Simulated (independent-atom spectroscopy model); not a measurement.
Simulated ion backscattering from a thin film (Rutherford cross sections with L'Ecuyer screening, mean atomic weights, no energy loss or resonances); ideal resolution, and atoms about as light as the ion give no peak. Conditions: 0.2 MeV ¹H ions, scattering angle 120°.

Question: Which composition gives this spectrum?

```
energy (keV)  relative intensity
       165.5                 5.1
       191.0                17.7
       195.1               100.0
```

In this model the signal per atom, relative to the largest, is 0.0256 for the peak at 165.5, 0.354 for the peak at 191.0, 1.00 for the peak at 195.1.

A. ZnSb₂O₆
B. Zn₃Sb₃O₄
C. ZnSb₂O₄
D. Zn₂SbO₃

Answer: C. Assignments: 165.5 O, 191.0 Zn, 195.1 Sb. Intensity over signal per atom gives O 5.1/0.0256 ≈ 200, Zn 17.7/0.354 ≈ 50, Sb 100.0/1.00 ≈ 100, in the ratio 4 : 1 : 2.
